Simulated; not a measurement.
An input:

Input:
```yaml
crystal:
  lattice:
    - [0.0, 2.797343, 2.797343]
    - [2.797343, 0.0, 2.797343]
    - [2.797343, 2.797343, 0.0]
  atoms:
    - { symbol: As, position: [0.75, 0.75, 0.75] }
    - { symbol: Al, position: [0.0, 0.0, 0.0] }
kpoints:
  mp_grid: { grid: [7, 7, 7] }
basis: { xc_grid: 2 }
hamiltonian:
  xc: pbe
  pseudopotentials: { kind: paw }
scf:
  occupations: { method: gaussian, width: 0.05 }
relax:
  f_tol: 0.02
  max_steps: 150
  cell: {}
output: { eigenvalues: true }
```

**Question.** How many symmetry operations and irreducible k-points will the run report?

**Answer.** 24 operations, 20 of 343 k-points.

**Question.** With a cutoff of 420 eV, how many plane waves at Γ in the starting cell, before it relaxes?

**Answer.** 869.

It took roughly 5 core-seconds on shared server cores.

Space group F-43m (zinc blende). The cell was relaxed with PBE under the symmetry of its start.

Potentials: the later of the program's two PAW sets.

The program is a plane-wave DFT code.
